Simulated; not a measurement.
Relaxed hypothetical Ir (diamond):

```xyz
4
Lattice="0.0000 5.5062 5.5062 2.7531 0.0000 2.7531 2.7531 2.7531 0.0000" Properties=species:S:1:pos:R:3 pbc="T T T"
Ir     4.1296     4.1296     4.1296
Ir     4.1296     6.8827     6.8827
Ir     2.7531     2.7531     2.7531
Ir     2.7531     5.5062     5.5062
```

A phonon eigenvector at L = (0.5, 0.0, 0.0) is frozen into this cell: atom i moves by Q times the vector below, so Q is the largest atomic displacement, in Å. The cell is held. It is one choice among 2 degenerate patterns. (q is in reciprocal vectors of the primitive cell; the cell shown is doubled to hold the pattern.)

```csv
atom,x,y,z
Ir1,-0.285,0.520,-0.805
Ir2,0.285,-0.520,0.805
Ir3,0.285,-0.520,0.805
Ir4,-0.285,0.520,-0.805
```

All values below come from PBEsol (plane waves to 420 eV, PAW, scalar-relativistic). k mesh 15×15×15 (Γ-centred), Fermi-Dirac smearing 0.05 eV. E stands for the smeared free energy. Only some points of the scan are listed; the largest displacements are left out because their atoms come too close for the PAW data. With partly filled bands, energies and forces of such displacements shift with the k mesh and the smearing. Ir is run without spin polarisation. Ir was placed on the diamond prototype; in this space group it isn't among the measured cells at hand, so it is a hypothetical phase, unless it forms under other conditions; the measured ambient cells at hand have space group No. 225. Ir was relaxed with its symmetry unable to fall. Spin-orbit coupling is left out, though Ir is heavy. ΔE is measured from the undisplaced structure.

```json
[
 {"Q (Å)": "-0.140", "ΔE (meV/cell)": "1371"},
 {"Q (Å)": "-0.047", "ΔE (meV/cell)": "144"},
 {"Q (Å)": "0.047", "ΔE (meV/cell)": "144"},
 {"Q (Å)": "0.140", "ΔE (meV/cell)": "1371"}
]
```

Which DFPT wavenumber at L = (0.5, 0.0, 0.0) belongs to this mode?
A) 36 cm⁻¹
B) 216 cm⁻¹
C) 162 cm⁻¹

B, 216 cm⁻¹. The curvature of the scan gives 216 cm⁻¹

(A displaced cell: forces are minus the slopes of the energy, force constants its curvatures, and phonons follow from these.)
